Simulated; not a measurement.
## BPd₄ and its competing phases

These are results of DFT PBE, scalar-relativistic, plane waves, PAW, not measurements. Settings: cutoff 420 eV, Γ-centred meshes spaced at most about 0.3 Å⁻¹, and about 0.25 Å⁻¹ or finer for metals (2π included), Gaussian smearing. No spin polarisation.

The zero of energy is the elements' standard structures at the same level; no fitted shifts are applied.

All energies are static (0 K, no zero-point motion).

The competitors are the elements and 7 reference phases of this chemical system (from databases or known types: B2Pd5, B3Pd16, BPd2, BPd3, BPd4, BPd5, BPd6), relaxed at the same level; other known phases may be missing.

The candidate was reached from: random cell.

```cif
data_structure
_symmetry_space_group_name_H-M 'P 1'
_symmetry_Int_Tables_number 1
_cell_length_a 5.0375
_cell_length_b 5.0375
_cell_length_c 3.9383
_cell_angle_alpha 90.000
_cell_angle_beta 90.000
_cell_angle_gamma 120.000
_cell_volume 86.55
loop_
_atom_site_label
_atom_site_type_symbol
_atom_site_fract_x
_atom_site_fract_y
_atom_site_fract_z
_atom_site_occupancy
B1 B 0.00000 0.00000 0.00000 1
Pd1 Pd 0.00000 0.00000 0.50000 1
Pd2 Pd 0.50000 0.00000 0.00000 1
Pd3 Pd 0.00000 0.50000 0.00000 1
Pd4 Pd 0.50000 0.50000 0.00000 1
```

Task: Is it stable, and against what?

Result: Not stable. Its formation energy is 0.523 eV/atom. The lowest competing mixture at this composition is this:

| phase | space group | source | share of atoms | ΔE_f (eV/atom) |
| --- | --- | --- | --- | --- |
| BPd5 | P2_1/c (No. 14) | Materials Project | 0.6000 | -0.223 |
| BPd3 | Pnma (No. 62) | COD | 0.4000 | -0.262 |

The mixture lies at -0.239 eV/atom, and the candidate lies 0.76 eV/atom above it. The candidate matches no cell in the subsets of the Crystallography Open Database and the Materials Project at hand. A phase this far over the hull is unlikely to be made.
